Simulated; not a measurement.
A plane-wave DFT run (scalar-relativistic PAW potentials unless the input names others): input and command.

```yaml
crystal:
  lattice:
    - [2.9036957659, 0.0, 0.0]
    - [-1.4518478829, 2.5146742981, 0.0]
    - [0.0, 0.0, 28.4956926586]
  atoms:
    - { symbol: Ag, position: [0.6666666667, 0.3333333333, 0.2982906961] }
    - { symbol: Ag, position: [0.3333333333, 0.6666666667, 0.3815988366] }
    - { symbol: Ag, position: [0.6666666667, 0.3333333333, 0.4641751585] }
    - { symbol: Ag, position: [0.3333333333, 0.6666666667, 0.5467483708] }
    - { symbol: Ag, position: [0.6666666667, 0.3333333333, 0.6303000624] }
    - { symbol: "N", position: [0.0, 0.0, 0.6787284343] }
basis:
  ecutwfc: 500
kpoints:
  mp_grid: { grid: [12, 12, 1] }
hamiltonian:
  xc: r2scan
scf:
  occupations: { method: gaussian, width: 0.1 }
  max_iter: 50
output:
  forces: true
  eigenvalues: true
relax:
  adjacent_minimum: "off"
  f_tol: 1.0e-09
  max_steps: 30
  constraints: [{ sites: [0, 1] }]
efield:
  axis: 3
  dipole_correction: true
  ramp_width: 0.04
```

```bash
dft run input.yaml --threads 2 --pin off --max-ram 5120MiB --backend cpu --events-out ev --progress --plain --runs-dir out
```

Abridged log:
```
Basis set: ecut = 500 eV, 5275 PW (Γ), exchange–correlation on 96×96×864 points (64 copies of the dense FFT grid, shifted against one another)
Bands: 60, of which v1, the nominal top of the filled ones, is band 50 counted from 1 (49 counted from 0)
Symmetry: 6 space group operations
k-points: 19 of 144 (time reversal used)
SCF iter   1: F=—  HF=-38399.425671 eV  |F-HF|=—  |Δ(HF+E_count)|=         —  Δρ=8.63e-3  dr2=6.26e-1  dr2_τ=1.65e-2  ethr=1.77e-3  p=-0.141 e·Å  D=-1.23e-1 V/Å  ΔV_dip=3.50 eV  dr2_dipole=1.89e-1  V_vac-E_F(+/−)=7.89/4.39 eV  ⟨swp⟩=8.8  Hψ=4906  notcnv=0  defer=26
efield: sawtooth ramp at fractional position 0.9685 (placed from the atoms, in the widest stretch of the axis that holds none; the zero of the levels goes with the place), width 0.0400; the density the first Hamiltonian is built on has a dipole p = -0.141 e·Å; the dipole correction subtracts the counter field D = -1.23e-1 V/Å, which shifts the + side's vacuum level by +3.50 eV against the − side's; the planar-averaged density in the ramp window peaks in size at 4.0e-6 e/Å³
SCF iter   2: F=—  HF=-38399.504872 eV  |F-HF|=—  |Δ(HF+E_count)|=   7.92e-2  Δρ=1.38e-2  dr2=3.20e0  dr2_τ=3.43e-2  ethr=6.26e-4  p=-0.132 e·Å  D=-1.15e-1 V/Å  ΔV_dip=3.27 eV  dr2_dipole=1.11e0  V_vac-E_F(+/−)=7.53/4.26 eV  ⟨swp⟩=2.1  Hψ=1945  notcnv=0  defer=64  recentre
SCF iter   3: F=—  HF=-38399.416258 eV  |F-HF|=—  |Δ(HF+E_count)|=   8.86e-2  Δρ=3.01e-3  dr2=1.09e-1  dr2_τ=7.89e-4  ethr=6.26e-4  p=-0.134 e·Å  D=-1.16e-1 V/Å  ΔV_dip=3.32 eV  dr2_dipole=3.54e-2  V_vac-E_F(+/−)=7.72/4.40 eV  ⟨swp⟩=2.0  Hψ=1697  notcnv=0  defer=64
SCF iter   4: F=—  HF=-38399.415270 eV  |F-HF|=—  |Δ(HF+E_count)|=   9.88e-4  Δρ=1.72e-3  dr2=3.10e-2  dr2_τ=3.06e-4  ethr=1.09e-4  p=-0.129 e·Å  D=-1.12e-1 V/Å  ΔV_dip=3.20 eV  dr2_dipole=1.23e-2  V_vac-E_F(+/−)=7.61/4.40 eV  ⟨swp⟩=1.5  Hψ=1336  notcnv=0  defer=61
SCF iter   5: F=—  HF=-38399.413777 eV  |F-HF|=—  |Δ(HF+E_count)|=   1.49e-3  Δρ=1.01e-3  dr2=1.74e-2  dr2_τ=3.77e-5  ethr=3.10e-5  p=-0.130 e·Å  D=-1.13e-1 V/Å  ΔV_dip=3.21 eV  dr2_dipole=7.28e-3  V_vac-E_F(+/−)=7.61/4.39 eV  ⟨swp⟩=2.0  Hψ=1500  notcnv=0  defer=61
SCF iter   6: F=—  HF=-38399.413462 eV  |F-HF|=—  |Δ(HF+E_count)|=   3.14e-4  Δρ=4.24e-4  dr2=7.26e-4  dr2_τ=8.36e-6  ethr=1.74e-5  p=-0.130 e·Å  D=-1.13e-1 V/Å  ΔV_dip=3.23 eV  dr2_dipole=6.28e-5  V_vac-E_F(+/−)=7.62/4.39 eV  ⟨swp⟩=1.6  Hψ=1206  notcnv=0  defer=61
SCF iter   7: F=—  HF=-38399.413406 eV  |F-HF|=—  |Δ(HF+E_count)|=   5.64e-5  Δρ=2.01e-4  dr2=5.82e-4  dr2_τ=5.87e-6  ethr=7.26e-7  p=-0.131 e·Å  D=-1.14e-1 V/Å  ΔV_dip=3.24 eV  dr2_dipole=1.78e-4  V_vac-E_F(+/−)=7.63/4.39 eV  ⟨swp⟩=2.0  Hψ=1698  notcnv=0  defer=61
SCF iter   8: F=—  HF=-38399.413402 eV  |F-HF|=—  |Δ(HF+E_count)|=   4.13e-6  Δρ=9.41e-5  dr2=3.61e-4  dr2_τ=8.36e-7  ethr=5.82e-7  p=-0.131 e·Å  D=-1.14e-1 V/Å  ΔV_dip=3.24 eV  dr2_dipole=1.39e-4  V_vac-E_F(+/−)=7.63/4.39 eV  ⟨swp⟩=1.1  Hψ=1078  notcnv=0  defer=61
   ...
SCF iter   2: F=-38399.491889 eV  HF=-38399.491889 eV  |F-HF|=1.16e-10  |Δ(HF+E_count)|=  8.00e-11  Δρ=9.25e-10  dr2=1.87e-15  dr2_τ=8.25e-17  ethr=1.00e-12  p=-0.121 e·Å  D=-1.06e-1 V/Å  ΔV_dip=3.01 eV  dr2_dipole=1.36e-16  V_vac-E_F(+/−)=7.42/4.42 eV  ⟨swp⟩=7.3  Hψ=5001  notcnv=0
SCF 27 converged in 2 iterations: F = -38399.491889 eV  dr2 = 1.87e-15
relax step  27: F+E_penalty+E_count = -38399.49188900 eV  Δ(F+E_penalty+E_count) = +7.276e-11 eV  max|allowed force component| = 2.978e-6 eV/Å  Δτ_max = 0.0000 Å  (2 SCF iters, rejected (line search))
SCF iter   1: F=—  HF=-38399.491889 eV  |F-HF|=—  |Δ(HF+E_count)|=         —  Δρ=1.02e-9  dr2=1.76e-15  dr2_τ=1.73e-16  ethr=1.00e-12  p=-0.121 e·Å  D=-1.06e-1 V/Å  ΔV_dip=3.01 eV  dr2_dipole=5.29e-17  V_vac-E_F(+/−)=7.42/4.42 eV  ⟨swp⟩=2.1  Hψ=3592  notcnv=0
efield: sawtooth ramp at fractional position 0.9685 (handed on by an earlier solve), width 0.0400; the density the first Hamiltonian is built on has a dipole p = -0.121 e·Å; the dipole correction subtracts the counter field D = -1.06e-1 V/Å, which shifts the + side's vacuum level by +3.01 eV against the − side's; the planar-averaged density in the ramp window peaks in size at 2.5e-6 e/Å³
SCF iter   2: F=—  HF=-38399.491889 eV  |F-HF|=—  |Δ(HF+E_count)|=  5.09e-11  Δρ=1.48e-9  dr2=3.96e-15  dr2_τ=2.67e-16  ethr=1.00e-12  p=-0.121 e·Å  D=-1.06e-1 V/Å  ΔV_dip=3.01 eV  dr2_dipole=4.85e-17  V_vac-E_F(+/−)=7.42/4.42 eV  ⟨swp⟩=7.5  Hψ=5063  notcnv=0
SCF iter   3: F=-38399.491889 eV  HF=-38399.491889 eV  |F-HF|=2.18e-11  |Δ(HF+E_count)|=  7.28e-11  Δρ=4.42e-10  dr2=5.89e-16  dr2_τ=2.18e-17  ethr=1.00e-12  p=-0.121 e·Å  D=-1.06e-1 V/Å  ΔV_dip=3.01 eV  dr2_dipole=5.68e-17  V_vac-E_F(+/−)=7.42/4.42 eV  ⟨swp⟩=1.6  Hψ=4054  notcnv=0
SCF 28 converged in 3 iterations: F = -38399.491889 eV  dr2 = 5.89e-16
relax step  28: F+E_penalty+E_count = -38399.49188900 eV  Δ(F+E_penalty+E_count) = +1.819e-10 eV  max|allowed force component| = 2.980e-6 eV/Å  Δτ_max = 0.0000 Å  (3 SCF iters, rejected (line search))
SCF iter   1: F=—  HF=-38399.491889 eV  |F-HF|=—  |Δ(HF+E_count)|=         —  Δρ=5.08e-10  dr2=4.58e-16  dr2_τ=2.97e-17  ethr=1.00e-12  p=-0.121 e·Å  D=-1.06e-1 V/Å  ΔV_dip=3.01 eV  dr2_dipole=1.10e-17  V_vac-E_F(+/−)=7.42/4.42 eV  ⟨swp⟩=2.0  Hψ=3580  notcnv=0
efield: sawtooth ramp at fractional position 0.9685 (handed on by an earlier solve), width 0.0400; the density the first Hamiltonian is built on has a dipole p = -0.121 e·Å; the dipole correction subtracts the counter field D = -1.06e-1 V/Å, which shifts the + side's vacuum level by +3.01 eV against the − side's; the planar-averaged density in the ramp window peaks in size at 2.5e-6 e/Å³
SCF iter   2: F=-38399.491889 eV  HF=-38399.491889 eV  |F-HF|=4.37e-11  |Δ(HF+E_count)|=  5.09e-11  Δρ=4.45e-10  dr2=5.78e-16  dr2_τ=2.59e-17  ethr=1.00e-12  p=-0.121 e·Å  D=-1.06e-1 V/Å  ΔV_dip=3.01 eV  dr2_dipole=5.65e-17  V_vac-E_F(+/−)=7.42/4.42 eV  ⟨swp⟩=7.2  Hψ=5001  notcnv=0
SCF 29 converged in 2 iterations: F = -38399.491889 eV  dr2 = 5.78e-16
relax step  29: F+E_penalty+E_count = -38399.49188900 eV  Δ(F+E_penalty+E_count) = +1.164e-10 eV  max|allowed force component| = 2.996e-6 eV/Å  Δτ_max = 0.0000 Å  (2 SCF iters, rejected (line search))
SCF iter   1: F=—  HF=-38399.491889 eV  |F-HF|=—  |Δ(HF+E_count)|=         —  Δρ=6.54e-10  dr2=7.29e-16  dr2_τ=8.84e-17  ethr=1.00e-12  p=-0.121 e·Å  D=-1.06e-1 V/Å  ΔV_dip=3.01 eV  dr2_dipole=7.12e-17  V_vac-E_F(+/−)=7.42/4.42 eV  ⟨swp⟩=2.0  Hψ=3554  notcnv=0
efield: sawtooth ramp at fractional position 0.9685 (handed on by an earlier solve), width 0.0400; the density the first Hamiltonian is built on has a dipole p = -0.121 e·Å; the dipole correction subtracts the counter field D = -1.06e-1 V/Å, which shifts the + side's vacuum level by +3.01 eV against the − side's; the planar-averaged density in the ramp window peaks in size at 2.5e-6 e/Å³
SCF iter   2: F=-38399.491889 eV  HF=-38399.491889 eV  |F-HF|=5.82e-11  |Δ(HF+E_count)|=  6.55e-11  Δρ=8.46e-10  dr2=1.12e-15  dr2_τ=1.17e-16  ethr=1.00e-12  p=-0.121 e·Å  D=-1.06e-1 V/Å  ΔV_dip=3.01 eV  dr2_dipole=4.72e-19  V_vac-E_F(+/−)=7.42/4.42 eV  ⟨swp⟩=7.4  Hψ=5090  notcnv=0
SCF 30 converged in 2 iterations: F = -38399.491889 eV  dr2 = 1.12e-15
relax step  30: F+E_penalty+E_count = -38399.49188900 eV  Δ(F+E_penalty+E_count) = +2.328e-10 eV  max|allowed force component| = 2.976e-6 eV/Å  Δτ_max = 0.0000 Å  (2 SCF iters, rejected (line search))
Step failed. What follows is not a result of the run: it is the report of the last solve that finished, which converged after 2 SCF iterations.
Free energy (F): -38399.491889 eV
Harris-Foulkes:  -38399.491889 eV  (|F-HF|=5.82e-11)
Internal energy: -38399.471371 eV  (E = F + TS)
E sigma→0 (E₀):  -38399.481630 eV
Entropy (-TS):   -0.020518 eV (-3.420 meV/atom)
Fermi energy:    4.087054 eV
Dipole field:    D = -0.105525 V/Å  (p = -0.121340 e·Å, saw-weighted, corrected)
Work function:   Φ+ = 7.4250 eV   Φ− = 4.4180 eV
Levels:          The Fermi level and band energies are counted from a zero that moves with the ramp; work functions are not
--- Forces (eV/Å), atoms counted from 1 ---
  atom   1  Ag     0.00000000     0.00000000     0.02205213
  atom   2  Ag     0.00000000     0.00000000    -0.02203601
  atom   3  Ag     0.00000000     0.00000000    -0.00000056
  atom   4  Ag     0.00000000     0.00000000     0.00000021
  atom   5  Ag     0.00000000     0.00000000     0.00000298
  atom   6  N      0.00000000     0.00000000    -0.00000213
End of that report.
this run last wrote the structure of step 9 to <dir>
```

Question: What is wrong with this input?

Answer: The fault is a force tolerance far below the noise that an SCF leaves in forces (relax.f_tol: 0.03 → 1e-09, the first being the value of the sound run). Setting it back cures it. The log, from which this was withheld above, says: «Error: geometry relaxation did not converge after 30 steps: max|allowed force component| = 3.12e-6 eV/Å (threshold 1.0e-9). Raise `relax.max_steps` over both its present limit and 30, loosen `relax.f_tol`, or start from a geometry closer to equilibrium. Where this run's directory can be resumed (`checkpoint.write`), a resume goes on for up to `relax.max_steps` more» The run stopped without converging. A reference run from the same start on usual settings converged, and the end of its own relaxation has largest force 0.029 eV/Å, no gap on the mesh.

The run took 4.3 min on 2 threads of Intel(R) Xeon(R) 6975P-C (Granite Rapids) (shared host), peak memory 1 GiB.